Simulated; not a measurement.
## CmI (space group P6_3/mmc, from a cell of LaI)

Computed with an electronic-structure code (plane waves, PAW, 420 eV cutoff): PBE+U (U_eff = 4 eV on Cm 5f), scalar-relativistic, collinear spin, Γ-centred 6×6×2 mesh, 0.05 eV Gaussian smearing; PAW files: the program's generated set soft_2.

```xyz
8
Lattice="3.8107 0.0000 0.0000 -3.8107 6.6003 0.0000 0.0000 0.0000 10.0673" Properties=species:S:1:pos:R:3 pbc="T T T"
Cm    0.0000    0.0000    0.0000
Cm    0.0000    0.0000    5.0336
I     0.0000    2.2001    2.5168
I     1.9054    1.1001    7.5504
Cm   -1.9054    3.3002    0.0000
Cm   -1.9054    3.3002    5.0336
I    -1.9054    5.5003    2.5168
I     0.0000    4.4002    7.5504
```

The structure was built from a prototype; whether the compound forms in it isn't claimed.

Starting moments: Cm 7.7 μB on each such atom, all parallel.

The run ends ferromagnetic, with site spin moments Cm 7.02 μB.

The cell above (space group P6_3/mmc at a tolerance of 0.05 Å) comes from a relaxation within its symmetry on a finer mesh. All atoms were then moved at random (spread 0.15 Å) and the cell was relaxed without symmetry at fixed volume.

Q: What does it relax into?

A: It returns: the energy ends 0.1 meV/atom under the undisturbed cell and space group P6_3/mmc is found again (tolerance 0.05 Å). The test covers only distortions that fit this cell.

step (a selection, trial steps included), E − E(end) (meV/atom) and a bar:
```
        1       87.0 ##############################
        2       16.0 ######
        3        0.2 
        4        0.0 
        5        0.0
```

These numbers lack spin–orbit coupling. The program warned that another magnetic order may lie lower. Site moments are of spin, integrated over atomic spheres. Only parallel moments were tried, so the real magnetic order may be another. The k-mesh is coarse, so small energy differences aren't converged.

Wall-clock times with 8 atoms in the input, where recorded: PBE+U single point, 3 min; PBE+U fixed-volume relaxation, 25 min. They ran on 2 threads (processor not recorded). Launch command: `dft run input.yaml --threads 2 --pin off --max-ram 3072MiB --backend cpu --events-out ev --progress --plain --runs-dir out`. The times give a sense of scale, and aren't a controlled comparison. The program was a development build.
